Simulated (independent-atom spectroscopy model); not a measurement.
**X-ray reflectivity of In / GaAs**

Calculated: specular X-ray reflectivity by Parratt recursion with Névot-Croce roughness and Henke factors; no beam divergence or background; θ is the grazing angle of incidence, not 2θ. Photon energy 8047.8 eV; layers from the top.

```tsv
layer	density (g/cm³)	thickness (nm)	roughness of its top (nm)
In	6.81	3.19	0.82
GaAs	5.32	substrate	0.48
```

(θ (°), log₁₀ R): (0.100, -0.03), (0.150, -0.04), (0.200, -0.06), (0.250, -0.09), (0.300, -0.17), (0.350, -0.86), (0.400, -1.21), (0.450, -1.46), (0.500, -1.67), (0.550, -1.85), (0.600, -2.02), (0.650, -2.18), (0.700, -2.33), (0.750, -2.49), (0.800, -2.65), (0.850, -2.81), (0.900, -2.97), (0.950, -3.14), (1.000, -3.32), (1.050, -3.50), (1.100, -3.70), (1.150, -3.91), (1.200, -4.13), (1.250, -4.38), (1.300, -4.64), (1.350, -4.94), (1.400, -5.27), (1.450, -5.60), (1.500, -5.83), (1.550, -5.88), (1.600, -5.81), (1.650, -5.73), (1.700, -5.67), (1.750, -5.65), (1.800, -5.65), (1.850, -5.67), (1.900, -5.72), (1.950, -5.78), (2.000, -5.85), (2.050, -5.94), (2.100, -6.03), (2.150, -6.14), (2.200, -6.26), (2.250, -6.39), (2.300, -6.52), (2.350, -6.66), (2.400, -6.80), (2.450, -6.95), (2.500, -7.09), (2.550, -7.23)

The reflectivity stays below one half from 0.35° on. Away from its ends the grid shows 1 minimum deeper than 0.02 in log₁₀ R, and log₁₀ R is -7.2 at 2.55°.
